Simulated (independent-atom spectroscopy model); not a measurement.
# ZnNi₄O₅: ion backscattering

Material: ZnNi₄O₅, density 6.591 g/cm³ (from a DFT-relaxed cell). Simulated ion backscattering from a thin film (Rutherford cross sections with L'Ecuyer screening, mean atomic weights, no energy loss or resonances); ideal resolution, and atoms about as light as the ion give no peak.

Input settings:

```yaml
task: "rbs"
elements: ["Zn", "Ni", "O"]
counts: [1, 4, 5]
density: 6.591   # g/cm^3
ion: "Li"
ion_energy: 3.0   # MeV
scattering_angle: 170   # deg
```

Conditions: 3 MeV ⁷Li ions, scattering angle 170°.

```tsv
energy (keV)	assignment	relative intensity	kinematic factor	cross section (b/sr)
463	O	6.9	0.1544	0.0552
1862	Ni	100.0	0.6208	0.998
1956	Zn	28.8	0.6520	1.15
```
